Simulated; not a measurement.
## Scan of one atom of the cell for Sb2Te3 (Bi2Te3 type, space group R-3m)

Sb$_{2}$Te$_{3}$ (Bi2Te3 type, space group R-3m)

```yaml
crystal:
  lattice:
    - [2.13805, 1.23440, 9.94161]
    - [-2.13805, 1.23440, 9.94161]
    - [0.00000, -2.46881, 9.94161]
  atoms:
    - { symbol: Sb, position: [0.39906, 0.39906, 0.39906] }
    - { symbol: Sb, position: [0.60094, 0.60094, 0.60094] }
    - { symbol: Te, position: [0.00000, 0.00000, 0.00000] }
    - { symbol: Te, position: [0.21017, 0.21017, 0.21017] }
    - { symbol: Te, position: [0.78983, 0.78983, 0.78983] }
```

In this cell atom 5 (Te, nearest neighbour Sb at 3.005 Å; its periodic images, 4.28 Å or more away, move with it) is moved by s towards the nearest neighbour, unit vector (-0.711, 0.411, -0.570); all other atoms and the cell stay fixed.

Level of theory: PBE-D3(BJ) (plane waves to 420 eV, PAW, scalar-relativistic). k mesh 7×7×7 (Γ-centred), Fermi-Dirac smearing 0.05 eV. The energy includes the smearing's −TS. Stress and pressure are positive under compression. As the smearing reaches across the gap at some points, energies and forces of such displacements shift with the k mesh and the smearing. F∥ is the force on the atom along that direction. F⊥ is the part of the force across the line. Sb2Te3 was relaxed with its symmetry unable to fall. Spin-orbit coupling is left out, though Sb and Te are heavy. ΔE is measured from the undisplaced structure.

```
s (Å)   ΔE (meV/cell)  P (GPa)  |F⊥| (eV/Å)  F∥ (eV/Å)
------  -------------  -------  -----------  ---------
-0.600            477     -0.4        0.584      1.352
-0.480            328     -0.6        0.491      1.147
-0.360            201     -0.6        0.385      0.968
-0.240             98     -0.6        0.266      0.741
-0.120             27     -0.3        0.135      0.425
0.000               0      0.0        0.001      0.001
0.120              32      0.5        0.132     -0.564
0.240             143      1.2        0.265     -1.316
0.360             359      2.1        0.398     -2.345
0.480             724      3.4        0.530     -3.827
0.600            1307      5.3        0.657     -6.045
```

What the scan shows:

The energy at s = 0.600 Å comes out as 1307 meV/cell. The force along the line at s = -0.600 Å comes out as 1.35 eV/Å and the force constant k = d²E/ds² at s = 0 (finite differences) comes out as 4.07 eV/Å². Symmetry of the curve: not even: the positive side lies higher at ±0.600 Å. Shape of the curve: a single well with its minimum at or next to zero displacement. Harmonic estimate at the end of the scan: ½ks² = 732 meV/cell against the computed 1307 meV/cell, so the well is stiffer than harmonic there.

(For displaced atoms, the force is minus the slope of the energy, and its curvature is a force constant, which sets phonon frequencies.)
